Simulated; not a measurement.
GaN (rock salt, Fm-3m), DFT-PBE with PAW potentials. The conduction-band minimum lies at X, with 3 equivalent valleys. Second derivatives d²E/dk² of the lowest band at one valley (eV·Å²), along Cartesian directions:

```csv
direction,d²E/dk²
[100],16.86
[010],44.10
[001],44.10
[110],30.49
[101],30.49
[011],44.08
```

Find the principal effective masses, the density-of-states mass and the conductivity mass.

Off-diagonal terms follow from H_xy = H[110] − (H_xx + H_yy)/2, and m*/mₑ = 7.620 eV·Å² over each eigenvalue: 0.17, 0.17, 0.45. One valley's DOS mass (m₁m₂m₃)^(1/3) = 0.24, conductivity mass 3/(Σ 1/mᵢ) = 0.22 mₑ.

What effective density of states Nc follows at 300 K for parabolic valleys?

Nc = 2.509e19 × 3 × (0.24)^(3/2) ≈ 8.9e18 cm⁻³.

With the computed static dielectric constant 73.7 (mean of the diagonal), estimate a hydrogenic donor's binding energy and radius.

E = 13.606 eV × 0.22/73.7² ≈ 0.55 meV; a = 0.529 Å × ε/m* ≈ 180 Å. Semilocal masses tend to be too small where the gap is.

With ε∞ = 8.55 and ω_LO = 617 cm⁻¹, what Fröhlich coupling constant follows?

α = (1/ε∞ − 1/ε0) √(m* × 13.606 eV/ħω_LO) = 0.65.

This is a known high-pressure phase of the composition, computed here at zero pressure and temperature. Symmetry was held in the PBE relaxation; phonons on a q-mesh show no instability. Scalar-relativistic: spin–orbit coupling is off unless named, which matters more the heavier the elements.

Potentials: the later of the program's two PAW sets.
